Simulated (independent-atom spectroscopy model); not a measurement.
Simulated for a thin foil from relativistic binary-encounter-Bethe cross sections with tabulated yields, Coster-Kronig feeding and branching; no absorption or detector response. Only a fixed set of main lines is modelled (Kα, Kβ; from Sc Lℓ, Lη, Lα, Lβ1-4,6,15, Lγ1-3; from Gd Mα and Mβ, which are rough), and Siegbahn partners within 80 eV are merged at their weighted mean. Lines under 0.5 % are left out. Conditions: 120 keV beam, spectrum up to 20 keV.

Q: Every element of the compound shows at least one peak. Which elements are present, and in what ratio?

```
energy (keV)  relative intensity
       1.293                 4.3
       1.339                 1.6
       1.481               100.0
       1.523                0.50
       1.526                43.0
       1.598                 5.8
       1.645                28.0
       1.699                 8.3
       3.795                 1.1
       4.285                28.4
       4.620                12.6
       4.690                 5.0
       4.935                 4.3
       5.281                 2.0
       5.549                 1.1
       6.960                0.64
       7.893                14.1
       8.905                 1.1
       9.023                 6.0
       9.163                 1.5
       9.346                 2.4
      10.516                 1.1
      10.866                0.65
      11.908                61.7
      13.290                 9.4
      13.469                0.71
```

In this model the signal per atom, relative to the largest, is 0.595 for the peak at 1.481, 1.00 for the peak at 1.645, 0.508 for the peak at 4.285.

A: Cs₂HfBr₆. Assignments: 1.293 Br Lℓ, 1.339 Br Lη, 1.481 Br Lα1,2, 1.523 Br Lβ6, 1.526 Br Lβ1, 1.598 Br Lβ3,4, 1.645 Hf Mα1,2, 1.699 Hf Mβ, 3.795 Cs Lℓ, 4.285 Cs Lα1,2, 4.620 Cs Lβ1, 4.690 Cs Lβ3,4, 4.935 Cs Lβ2,15, 5.281 Cs Lγ1, 5.549 Cs Lγ2,3, 6.960 Hf Lℓ, 7.893 Hf Lα1,2, 8.905 Hf Lβ4, 9.023 Hf Lβ1, 9.163 Hf Lβ3, 9.346 Hf Lβ2,15, 10.516 Hf Lγ1, 10.866 Hf Lγ2,3, 11.908 Br Kα1,2, 13.290 Br Kβ1,3, 13.469 Br Kβ2. Intensity over signal per atom gives Br 100.0/0.595 ≈ 170, Hf 28.0/1.00 ≈ 28, Cs 28.4/0.508 ≈ 56, in the ratio 6 : 1 : 2.
